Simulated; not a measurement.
# Notes on ZrCuSi

```
CELL_PARAMETERS angstrom
3.93912 -0.01600 -0.00730
-1.98341 3.42416 -0.01343
-0.01396 -0.03771 7.55119
ATOMIC_POSITIONS crystal
Zr 0.98337 0.99979 0.00136
Zr 0.95194 0.98623 0.49708
Cu 0.32955 0.68345 0.25047
Cu 0.68292 0.31173 0.76003
Si 0.30997 0.65164 0.72295
Si 0.62302 0.33223 0.26037
```

Method: PBE, no spin polarisation; PAW, plane waves to 420 eV, 5×5×3 (shifted by 0, 0, 0.5 steps) mesh, fermi-dirac occupations (width 0.1 eV), atoms fixed.

(1) What does the stress say?

(2) Is it stable against the elements?

(3) Metal or insulator?

(4) Which atom feels the largest force, and which way?

Origin: a cell with some sites substituted, so it need not be a known compound. Caveats: the k mesh is coarse if the cell is a metal; atoms or cell far from equilibrium.

Answers

(1) The pressure is -3.5 GPa (compression positive), so with the atoms held at these fractions the cell would first shrink; the forces are large, so a full relaxation may end otherwise. The principal stresses -6.8, -3.3, -0.4 GPa differ, so its shape would change too.

(2) -0.55 eV an atom against the elements' usual phases (free molecules for gases, crystals otherwise, with no correction for O₂ or N₂), so it is bound against them; other compounds may still compete. Relaxing would lower it.

(3) It is a metal, with about 4.2 states/eV a cell as the mean within 0.25 eV of the Fermi level, mostly Zr d (72 %).

(4) The largest is on Cu4: 1.95 eV/Å, components (-1.95, 0.07, 0.02). It makes 145° with the line to a nearest neighbour, Si5 at 2.16 Å, pointing away from it.

The run behind this (6 atoms in its input) needed 20 s on 2 threads (processor not recorded). The program was a development build.
